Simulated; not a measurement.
## Which starts lead to the lowest Zr₂Cl cell?

Level of theory: DFT PBE, scalar-relativistic, plane waves, PAW. Each cell gets a short relaxation within its symmetry: 420 eV, a coarse mesh through Γ, smearing of 0.2 eV, at most 16 steps to 0.08 eV/Å and 0.8 GPa. No spin polarisation. Energies are free energies per atom, good to about 0.1 eV/atom between metallic cells, end volumes are rough, and groups of ends are read at 0.1 Å.

The candidates are structure types from databases with the species swapped, cells proposed by chemical analogy and random cells on Wyckoff sites, with guessed sizes.

| # | made from | sites | V start (Å³/atom) |
| --- | --- | --- | --- |
| 1 | Ti2Cd cell (I4/mmm) | Zr 4e; Cl 2a | 21.7 |
| 2 | Li2S cell (Fm-3m) | Zr 8c; Cl 4a | 20.6 |
| 3 | VSe2 cell (P-3m1) | Zr 2d; Cl 1a | 19.1 |
| 4 | K2S cell (Cmcm) | Zr 4c, 4b; Cl 4c | 16.9 |
| 5 | random sites (Cm) | Zr 4b; Cl 2a | 24.1 |
| 6 | random sites (Fmmm) | Zr 8g; Cl 4a | 25.3 |
| 7 | random sites (P4mm) | Zr 2c, 1a, 1b; Cl 1b, 1a | 21.5 |
| 8 | proposed by analogy (R-3m) | Zr 6c; Cl 3a | 19.9 |
| 9 | random sites (P-1) | Zr 1e, 1b; Cl 1a | 24.1 |
| 10 | NbFe2 cell (Fd-3m) | Zr 16c; Cl 8b | 22.1 |
| 11 | Cu2Se cell (F-43m) | Zr 4c, 4b; Cl 4a | 19.3 |
| 12 | random sites (P4/mbm) | Zr 4g; Cl 2d | 24.2 |
| 13 | random sites (P4/mbm) | Zr 4h; Cl 2d | 22.3 |
| 14 | PbF2 cell (Aea2) | Zr 8b; Cl 4a | 21.0 |
| 15 | proposed by analogy (P6_3/mmc) | Zr 4f; Cl 2b | 19.9 |
| 16 | random sites (Pmmn) | Zr 4d; Cl 2a | 25.8 |
| 17 | B2Os cell (Pmmn) | Zr 4e; Cl 2a | 19.0 |
| 18 | random sites (P2/m) | Zr 1e, 1f; Cl 1a | 24.0 |
| 19 | random sites (P4/mmm) | Zr 2e; Cl 1a | 19.9 |
| 20 | random sites (P4mm) | Zr 2c; Cl 1a | 22.6 |
| 21 | HoSi2 cell (I4_1/amd) | Zr 8e; Cl 4b | 21.7 |
| 22 | proposed by analogy (P-3m1) | Zr 2d; Cl 1a | 19.9 |
| 23 | random sites (R3m) | Zr 3a, 3a; Cl 3a | 21.6 |
| 24 | In2Bi cell (P-6m2) | Zr 1b, 1c; Cl 1f | 22.2 |
| 25 | proposed by analogy (P-3m1) | Zr 2c, 2d; Cl 2d | 21.6 |
| 26 | random sites (Pmc2_1) | Zr 2a, 2b; Cl 2b | 23.8 |
| 27 | random sites (R3m) | Zr 9b, 3a; Cl 3a, 3a | 22.5 |
| 28 | random sites (I4/mmm) | Zr 8i; Cl 4d | 25.5 |
| 29 | proposed by analogy (R-3m) | Zr 6c, 6c; Cl 6c | 21.6 |
| 30 | Au2S cell (Pn-3m) | Zr 4b; Cl 2a | 20.7 |
| 31 | random sites (P6/mmm) | Zr 2d; Cl 1b | 20.7 |

Q: Rank the ends, and say which starts fall together.

A: The lowest end has space group R-3m (No. 166) and 23.7 Å³/atom; only candidate 29 reaches it. The lowest start before relaxing, candidate 25, ends close behind. 1 other end lies within 0.1 eV/atom of it, so the top isn't resolved yet.

```tsv
#	E start (eV/atom)	E end (eV/atom)	end group	V end (Å³/atom)	finished	same end as
29	0.04	0.00	R-3m	23.7	yes	-
25	0.03	0.00	P-3m1	23.7	yes	-
15	0.30	0.25	P6_3/mmc	20.7	yes	-
23	1.28	0.28	R-3m	20.9	yes	-
8	0.38	0.29	R-3m	21.1	yes	23
7	2.41	0.30	P4mm	22.4	stopped early	-
22	0.42	0.34	P-3m1	21.9	yes	-
1	0.53	0.39	I4/mmm	21.3	yes	-
3	0.91	0.40	P-3m1	20.6	yes	-
17	2.07	0.54	Pmmn	21.8	yes	-
26	2.90	0.59	Pmc2_1	21.2	yes	-
9	1.51	0.59	C2/m	21.0	yes	-
21	2.11	0.61	I4_1/amd	20.2	stopped early	-
5	2.09	0.62	Cmmm	22.6	stopped early	-
14	0.89	0.65	Aea2	21.2	yes	-
27	1.32	0.67	R3m	22.1	yes	-
6	2.60	0.73	I4/mmm	20.0	stopped early	-
24	0.85	0.84	P-6m2	21.3	yes	-
4	1.28	0.84	Cmcm	20.8	yes	-
19	0.95	0.91	P4/mmm	20.8	yes	-
2	0.92	0.92	Fm-3m	20.6	yes	-
20	1.67	0.94	P4/mmm	20.8	yes	19
18	1.32	0.96	Pmmm	24.0	yes	-
16	1.20	0.98	P4/mmm	20.9	yes	-
12	2.42	0.98	P4/mmm	25.0	yes	-
13	1.42	1.01	P4/mbm	25.6	yes	-
31	2.59	1.12	P6/mmm	22.7	yes	-
30	1.67	1.13	Pn-3m	26.9	yes	-
10	1.37	1.33	Fd-3m	24.5	yes	-
28	2.22	1.41	I4/mmm	34.5	yes	-
11	2.02	1.80	F-43m	25.0	yes	-
```

Energies count from the lowest end; groups are read at 0.1 Å. Cells stopped early, at the step cap or the time limit, are upper bounds. Ends are matched loosely, so a merged end can be a slightly distorted copy, and ends listed apart can be strained forms of one structure.

No dispersion correction is applied, so the spacing and binding between layers, chains or molecules are poorly described (R-3m at 23.7 Å³/atom, P-3m1), and this can change margins and order among such cells. A magnetic state wasn't ruled out in cells without spin, among them R-3m at 20.9 Å³/atom. The runs shown took about 39 CPU minutes on Intel(R) Xeon(R) Processor @ 2.50GHz (Skylake/Cascade Lake), a shared host. Some types were kept out of the candidates beforehand, so the set may lack a known form.
